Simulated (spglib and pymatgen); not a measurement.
```
CELL_PARAMETERS angstrom
      3.27188     0.00000     0.00000
      0.00000     3.27188     0.00000
      0.00000     0.00000     3.27188
ATOMIC_POSITIONS crystal
  In 0.00000 0.00000 0.00000
  Pd 0.50000 0.50000 0.50000
```

**Question.** Give it as an XYZ file.

**Answer.** 
```xyz
2
Lattice="3.2719 0.0000 0.0000 0.0000 3.2719 0.0000 0.0000 0.0000 3.2719" Properties=species:S:1:pos:R:3 pbc="T T T"
In     0.0000     0.0000     0.0000
Pd     1.6359     1.6359     1.6359
```

Structure: Materials Project mp-21215, relaxed with DFT. (spglib and pymatgen; tolerance 0.01 Å.)
